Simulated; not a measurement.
Monolayer Zr$_{2}$F$_{2}$N (M2XT2 MXene (fcc sites)-type, P-3m1 in the vacuum cell, 5 atoms) under equal strain ε along x and y, atoms relaxed, plane-wave PAW PBE. Strained cells keep size and symmetry, so buckling is not allowed; words on stability below refer to the unstrained layer.

```
ε (%)  tension xx (N/m)
-----  ----------------
-4                -6.48
-2                -2.40
0                  0.00
2                  3.91
4                     ?
```

Question: Fit a parabola to the shown tensions by least squares, with its constant term left free, and predict the withheld one.

Answer: A parabola gives σ = 0.48 + 165.7ε + (-106)ε² N/m, whose slope is only a rough estimate of C11 + C12: the tension rises much less from -2 to 0 % than in the steps on either side, so no parabola fits well, and this one gives 0.48 N/m at zero strain, where the run has none. At ε = 0.04 it gives 6.94 N/m. The run itself gave 7.41 N/m.

The layer was typed in or built on a layer type; whether it exists free-standing was not checked. The PBE relaxation kept the symmetry of its start; its stability against distortions is not shown here. The workflow began spin-polarised and lost its moments.

Potentials: the later of the program's two PAW sets.
